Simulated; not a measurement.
A starting guess for Mg:

```yaml
crystal:
  lattice:
    - [1.73643, -2.59367, 0.00000]
    - [1.73643, 2.59367, 0.00000]
    - [0.00000, 0.00000, 5.10133]
  atoms:
    - { symbol: Mg, position: [0.72917, 0.27083, 0.75000] }
    - { symbol: Mg, position: [0.27083, 0.72917, 0.25000] }
```

### Question
What pressure and largest force component does PBE (plane waves, PAW) find here?

### Answer
-0.1 GPa and 0.04 eV/Å.

### Question
Cell and atoms are relaxed under the start's symmetry. What changes?

### Answer
The volume shrinks by 0.1 % and the energy changes by -29 meV/atom; space group P6_3/mmc (from Cmcm). Structure at the end of this first relaxation, on a coarse k-mesh:
```yaml
crystal:
  lattice:
    - [1.60445, -2.77843, 0.00000]
    - [1.60445, 2.77843, 0.00000]
    - [0.00000, 0.00000, 5.14624]
  atoms:
    - { symbol: Mg, position: [0.66674, 0.33326, 0.75000] }
    - { symbol: Mg, position: [0.33326, 0.66674, 0.25000] }
```

Symmetry was held in the PBE relaxation.

Potentials: the earlier of the program's two PAW sets.
